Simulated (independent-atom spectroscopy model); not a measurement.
## Angle-resolved photoemission from 1.5 nm La₂O₃ on SrTiO₃

Model calculation of the angle-resolved photoelectron peak ratio of a uniform film on a substrate, with effective attenuation lengths from TPP-2M inelastic mean free paths (nominal band gaps) corrected for elastic scattering by the single-scattering albedo, Dirac-Hartree-Slater cross sections, magic-angle geometry in the dipole approximation. Angles are from the surface normal. Film La₂O₃ (6.39 g/cm³) on SrTiO₃ (5.12 g/cm³), photon energy 1486.7 eV, peaks La 3d5/2 (film) and Ti 2p3/2 (substrate).

Attenuation lengths: 1.10 nm for the film peak in the film, 1.59 nm for the substrate peak in the film and 1.69 nm in the substrate.

The ratio is R = R∞·[1 − exp(−d/(L_f cos θ))]/exp(−d/(L_s cos θ)), with L_f and L_s the first two lengths and R∞ = 4.930 the ratio of the bulk signals, which holds the third.

| emission angle (°) | film/substrate ratio |
| --- | --- |
| 0 | 9.41 |
| 10 | 9.62 |
| 20 | 10.3 |
| 30 | 11.6 |
| 40 | 14.0 |
| 45 | 16.0 |
| 50 | 18.8 |
| 55 | 23.1 |
